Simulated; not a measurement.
Input:

Input:
```yaml
crystal:
  lattice:
    - [3.8035796514, 0.0, 0.0]
    - [0.0, 3.8035796514, 0.0]
    - [0.0, 0.0, 3.8035796514]
  atoms:
    - { symbol: Ca, position: [0.5, 0.5, 0.5] }
    - { symbol: Ti, position: [0.0, 0.0, 0.0] }
    - { symbol: O, position: [0.0, 0.0, 0.5] }
    - { symbol: O, position: [0.0, 0.5, 0.0] }
    - { symbol: O, position: [0.5, 0.0, 0.0] }
kpoints:
  mp_grid: { grid: [6, 6, 6] }
hamiltonian:
  xc: lda
  pseudopotentials: { kind: paw }
scf:
  occupations: { method: fixed }
phonons:
  method: dfpt
  response_accuracy: low
  qmesh: [3, 3, 3]
  interpolated_qmesh: [14, 14, 14]
  dielectric: true
  rigid_motions: translations
  temperatures: { t_max: 1000, t_step: 50 }
  qpath:
    path:
      - [[0.0, 0.0, 0.0], [0.0, 0.5, 0.0], [0.5, 0.5, 0.0], [0.0, 0.0, 0.0], [0.5, 0.5, 0.5], [0.0, 0.5, 0.0]]  # Γ-X-M-Γ-R-X
      - [[0.5, 0.5, 0.5], [0.5, 0.5, 0.0]]  # R-M
    npoints: 13
```

Output (shortened):

```
Pseudopotential: Ca, paw, valence charge 10
Pseudopotential: Ti, paw, valence charge 12
Pseudopotential: O, paw, valence charge 6
Functional definition: SPW92
Crystal: 5 atoms, lattice volume = 55.027 Å³
Basis set: ecut = 420 eV, 1045 PW (Γ), exchange–correlation on 54×54×54 points (8 copies of the dense FFT grid, shifted against one another)
Bands: 25, of which v1, the nominal top of the filled ones, is band 20 counted from 1 (19 counted from 0)
Symmetry: 48 space group operations
k-points: 80 of 216 (irreducible under 2 space group operations, time reversal used)
SCF iter   1: F=—  HF=-5897.348534 eV  |F-HF|=—  |Δ(HF+E_count)|=         —  Δρ=1.95e-2  dr2=1.94e-1  ethr=1.77e-3  ⟨swp⟩=4.6  Hψ=8619  notcnv=0  defer=154
preconditioner: auto → Resta (q_TF=auto, 2.587 Å⁻¹)
SCF iter   2: F=—  HF=-5897.312006 eV  |F-HF|=—  |Δ(HF+E_count)|=   3.65e-2  Δρ=8.96e-3  dr2=3.14e-2  ethr=4.84e-4  ⟨swp⟩=2.1  Hψ=3604  notcnv=0  defer=178
SCF iter   3: F=—  HF=-5897.305277 eV  |F-HF|=—  |Δ(HF+E_count)|=   6.73e-3  Δρ=2.99e-3  dr2=3.31e-3  ethr=7.84e-5  ⟨swp⟩=2.3  Hψ=2879  notcnv=0  defer=195
SCF iter   4: F=—  HF=-5897.304363 eV  |F-HF|=—  |Δ(HF+E_count)|=   9.14e-4  Δρ=7.19e-4  dr2=1.90e-4  ethr=8.28e-6  ⟨swp⟩=2.5  Hψ=3272  notcnv=0  defer=214
SCF iter   5: F=—  HF=-5897.304331 eV  |F-HF|=—  |Δ(HF+E_count)|=   3.23e-5  Δρ=9.01e-5  dr2=3.98e-6  ethr=4.75e-7  ⟨swp⟩=2.3  Hψ=3049  notcnv=0  defer=109
SCF iter   6: F=—  HF=-5897.304332 eV  |F-HF|=—  |Δ(HF+E_count)|=   1.52e-6  Δρ=2.05e-5  dr2=1.84e-7  ethr=9.94e-9  ⟨swp⟩=2.5  Hψ=2824  notcnv=0  defer=96
SCF iter   7: F=—  HF=-5897.304332 eV  |F-HF|=—  |Δ(HF+E_count)|=   1.75e-8  Δρ=3.25e-6  dr2=6.73e-9  ethr=4.60e-10  ⟨swp⟩=2.2  Hψ=3162  notcnv=0  defer=96
SCF iter   8: F=—  HF=-5897.304332 eV  |F-HF|=—  |Δ(HF+E_count)|=  3.76e-10  Δρ=8.14e-7  dr2=2.57e-10  ethr=1.68e-11  ⟨swp⟩=2.0  Hψ=2594  notcnv=0  defer=96
SCF iter   9: F=-5897.304332 eV  HF=-5897.304332 eV  |F-HF|=1.82e-12  |Δ(HF+E_count)|=  9.09e-13  Δρ=9.28e-8  dr2=2.73e-12  ethr=1.00e-12  ⟨swp⟩=12.2  Hψ=12158  notcnv=0
SCF 1 converged in 9 iterations: F = -5897.304332 eV  dr2 = 2.73e-12
DFPT response loops at Γ: preconditioner auto → none (the input reference at scf.mixing.eps_inf says where Resta's filter doesn't serve); β = 0.50 …
── the response to a field inside a basis, on 6×6×6 k-points: an SCF that follows is theirs, and a resumed run solves both again ──
Crystal: 5 atoms, lattice volume = 55.027 Å³
Bands: 21, of which v1, the nominal top of the filled ones, is band 20 counted from 1 (19 counted from 0)
k-points: 10 of 216
SCF iter   1: F=—  HF=-5897.309564 eV  |F-HF|=—  |Δ(HF+E_count)|=         —  Δρ=7.43e-4  dr2=5.00e-5  ethr=1.00e-1
preconditioner: auto → Resta (q_TF=auto, 2.587 Å⁻¹)
SCF iter   2: F=—  HF=-5897.309547 eV  |F-HF|=—  |Δ(HF+E_count)|=   1.74e-5  Δρ=3.44e-4  dr2=1.50e-5  ethr=1.25e-7
SCF iter   3: F=—  HF=-5897.309545 eV  |F-HF|=—  |Δ(HF+E_count)|=   1.89e-6  Δρ=1.41e-4  dr2=5.49e-6  ethr=3.74e-8
SCF iter   4: F=—  HF=-5897.309544 eV  |F-HF|=—  |Δ(HF+E_count)|=   1.10e-6  Δρ=2.99e-5  dr2=2.93e-7  ethr=1.37e-8
SCF iter   5: F=-5897.309544 eV  HF=-5897.309544 eV  |F-HF|=4.05e-9  |Δ(HF+E_count)|=   5.83e-8  Δρ=4.08e-6  dr2=7.45e-9  ethr=7.33e-10
SCF 1 converged in 5 iterations: F = -5897.309544 eV  dr2 = 7.45e-9
DFPT response loops at Γ: mixed as the last ones told, above
NSCF: frozen V_eff on 20 k-points
NSCF: frozen V_eff on 192 k-points
DFPT response loops at q = (0, 0, 0.3333333333333333) (fractional): preconditioner auto → Resta (q_TF=auto, 2.587 Å⁻¹)  ε∞=5.6 (no band partly filled) …
NSCF: frozen V_eff on 288 k-points
DFPT response loops at q = (0, 0.3333333333333333, 0.3333333333333333) (fractional): mixed as the last ones told, above
NSCF: frozen V_eff on 432 k-points
DFPT response loops at q = (0.3333333333333333, 0.3333333333333333, 0.3333333333333333) (fractional): mixed as the last ones told, above
WARN: on the 14×14×14 q-mesh 269 entries of the irreducible table, 2.212e0 modes per cell, the lowest at -223.52 cm⁻¹, stand at or below zero and are read as …
SCF converged after 9 iterations
Free energy (F): -5897.304332 eV
Harris-Foulkes:  -5897.304332 eV  (|F-HF|=1.82e-12)
Internal energy: -5897.304332 eV  (E = F + TS)
E sigma→0 (E₀):  -5897.304332 eV
Fermi energy:    9.591503 eV
--- Per-component energies (eV) ---
  E_band       = -263.908679
  E_kinetic    = 1078.914015
  E_local      = -2402.164937  (includes V_loc(G=0)·N_el)
  E_nonlocal   = 222.339795
  E_hartree    = 879.139192
  E_xc         = -453.661793
  E_vxc        = -576.958369  (∫ρ·V_xc dr)
  E_paw        = -2254.380989  (= ΣΔE_a)
  E_vpaw       = -344.325289  (= ΣTr[D̂ρ^β])
  E_aug_tail   = 0.007721  (compensation charges beyond the density's cutoff)
  E_ewald      = -2968.397217
  E_core_change = 0.899881  (= ΣΔE_core)
  E_smearing   =  0.000000  (= −TS)
  E_closure    =  0.000000  (closes the sum)
  Σ components = -5897.304332   (vs F -5897.304332, Δ=0.00e0)
  [band-id]    e_kinetic+e_local+e_nonlocal+2·e_hartree+e_vxc+e_vpaw+e_augmentation_tail = -263.908680   (vs E_band -263.908679, Δ=-9.45e-7)
--- Band table (eV; the first three rows and the last of 80) ---
  k-point 0: bands = ["-45.9552", "-29.0781", "-22.5999", "-22.5999", "-22.5999", "-10.2923", "-10.2923", "-10.2923", "-7.9577", "-6.7777", "-6.7777", "6.4021", "6.4021", "6.4021", "8.3046", "8.3046", "8.3046", "9.1668", "9.1668", "9.1668", "11.4712", …
  k-point 1: bands = ["-45.9547", "-29.0761", "-22.6256", "-22.5987", "-22.5987", "-10.3889", "-10.2886", "-10.2886", "-7.7556", "-6.7654", "-6.6691", "6.0726", "6.4039", "6.4039", "7.9107", "7.9107", "8.0467", "8.2928", "9.0279", "9.0279", "11.5248", …
  k-point 2: bands = ["-45.9536", "-29.0720", "-22.6763", "-22.5962", "-22.5962", "-10.5602", "-10.2813", "-10.2813", "-7.3591", "-6.7405", "-6.4388", "5.3458", "6.4610", "6.4610", "7.0984", "7.2180", "7.2180", "7.6065", "8.9013", "8.9013", "11.6383", …
  k-point 79: bands = ["-45.9490", "-29.0522", "-22.6929", "-22.6929", "-22.6929", "-10.3968", "-10.3968", "-10.3968", "-6.2216", "-6.2216", "-6.2216", "4.7721", "4.9019", "4.9019", "4.9019", "5.0512", "5.0512", "9.5915", "9.5915", "9.5915", "14.4443", …
--- Phonons (Γ-DFPT): 4 representative perturbations + reference, on 80 of 216 k-points (Σ response iterations 12) ---
  ASR residual: 1.362e-4 → 0.000e0 eV/Å²; symmetrization residual: 3.138e-5 eV/Å²
  ASR residual per site (eV/Å²): 6.61e-5 1.36e-4 7.22e-5 7.22e-5 7.22e-5
  Γ frequencies (cm⁻¹): -150.28 -150.28 -150.28 0.00 0.00 0.00 129.53 129.53 129.53 182.25 182.25 182.25 613.77 613.77 613.77
  ε∞ (high-frequency dielectric tensor):
        6.279849     0.000000     0.000000
        0.000000     6.279849     0.000000
        0.000000     0.000000     6.279849
  ε⁰ (static dielectric tensor): not given — an optical mode at Γ is not stable, and the ionic part, a sum over the modes at Γ, is formed only where all of …
  softest optical mode at Γ: -150.28 cm⁻¹; the repairs (sum rule, projections) moved no ω² at Γ by more than (3.04 cm⁻¹)²
  Born effective charges Z* (e; rows j = field, columns β = displacement):
    site 0:
         2.57869    0.00000    0.00000
         0.00000    2.57869    0.00000
         0.00000    0.00000    2.57869
    site 1:
         7.23936    0.00000    0.00000
         0.00000    7.23936    0.00000
         0.00000    0.00000    7.23936
    site 2:
        -2.04271    0.00000    0.00000
         0.00000   -2.04271    0.00000
         0.00000    0.00000   -5.73263
    site 3:
        -2.04271    0.00000    0.00000
         0.00000   -5.73263    0.00000
         0.00000    0.00000   -2.04271
    site 4:
        -5.73263    0.00000    0.00000
         0.00000   -2.04271    0.00000
         0.00000    0.00000   -2.04271
  Z* charge neutrality: 1.320e-2 e pre-enforcement
  solved inside a basis spanned on kpoints, on 6×6×6 k-points, its susceptibility summed on 10×10×10: ε∞ is read to err by 2.3e-2, Z* by 6.4e-2 e (field_mesh …
  optical modes at Γ without the LO–TO term, one row a degenerate level:
      ω (cm⁻¹)  modes    IR ((D/Å)²/amu)
       -150.28      3           139.6037
        129.53      3             0.0000
        182.25      3            39.5726
        613.77      3            86.3551
  optical modes at Γ + LO–TO along q̂ = [1.0000, 0.0000, 0.0000]:
      ω (cm⁻¹)  modes    IR ((D/Å)²/amu)
       -150.28      2            93.0691
        129.53      3             0.0000
        135.76      1             0.2975
        182.25      2            26.3818
        429.60      1            10.7581
        613.77      2            57.5700
        854.78      1            77.4549
  optical modes at Γ + LO–TO along q̂ = [0.0000, 1.0000, 0.0000]:
      ω (cm⁻¹)  modes    IR ((D/Å)²/amu)
       -150.28      2            93.0691
        129.53      3             0.0000
        135.76      1             0.2975
        182.25      2            26.3818
        429.60      1            10.7581
        613.77      2            57.5700
        854.78      1            77.4549
  optical modes at Γ + LO–TO along q̂ = [0.0000, 0.0000, 1.0000]:
      ω (cm⁻¹)  modes    IR ((D/Å)²/amu)
       -150.28      2            93.0691
        129.53      3             0.0000
        135.76      1             0.2975
        182.25      2            26.3818
        429.60      1            10.7581
        613.77      2            57.5700
        854.78      1            77.4549
  non-analytic LO–TO correction: the dipole-dipole term of the run's Born effective charges and high-frequency dielectric tensor (where they are solved with …
--- Phonons (arbitrary-q DFPT): 4 irreducible q on the 3×3×3 mesh ---
  q = [0.0000, 0.0000, 0.0000] (star 1, of the zone-centre solve; hermiticity 3.57e-6, symmetrization 3.56e-7): -150.28 -150.28 -150.28  0.00  0.00 0.00 129.53 129.53 129.53 182.25 182.25 182.25 613.77 613.77 613.77
  q = [0.0000, 0.0000, 0.3333] (star 6, 9 solved perturbations in 756 linear systems a pass and spin channel, the states on 96 of 216 k-point pairs; hermiticity 3.36e-6, symmetrization 1.83e-11): -74.67 -74.67 76.27 76.27 150.86 150.86 184.10 189.07 248.83 …
  q = [0.0000, 0.3333, 0.3333] (star 12, 9 solved perturbations in 1116 linear systems a pass and spin channel, the states on 144 of 216 k-point pairs; hermiticity 3.34e-6, symmetrization 2.05e-11): -148.99 -41.93 51.01 76.63 136.72 212.71 226.61 243.75 …
  q = [0.3333, 0.3333, 0.3333] (star 8, 4 solved perturbations in 594 linear systems a pass and spin channel, the states on 216 of 216 k-point pairs; hermiticity 1.20e-6, symmetrization 2.94e-11): -163.92 -144.89 -144.89 77.36 77.36 84.20 365.69 370.42 370.42 …
  sum rule: each row above includes the acoustic sum rule's correction from the zone centre's row sums; it moved no ω² by more than (1.11 cm⁻¹)²
  mesh force constants: q→R imaginary residual 0.00e0; ASR residual 1.362e-4 → 0.000e0 eV/Å²; symmetrization residual 5.329e-14 eV/Å²
  interpolated dispersion: 81 rows × 15 modes
  density of states and harmonic sums: on the 14×14×14 q-mesh, interpolated from the force constants of a 3×3×3 supercell (with the dipole–dipole term)
  largest difference from the sums on the solved wave vectors: F 5.46e-2 eV, S 7.47e-5 and C_V 1.99e-5 eV/K
  zero-point energy: 0.278922 eV/cell   skipped modes (ω ≤ 0): 272, of them read as no rigid motion or as one in doubt …
```

Cost: about 6 core-minutes (a rough figure) on shared cores.

Space group Pm-3m (cubic perovskite). The workflow started from an entry of the Crystallography Open Database (COD), which files this formula under 5 space groups. Whether it is the stable phase at ambient conditions was not checked. Symmetry was held in the LDA relaxation. At this level the phase is dynamically unstable (imaginary phonons). The run is not spin-polarised.

Potentials: the later of the program's two PAW sets.

The program is a plane-wave DFT code.
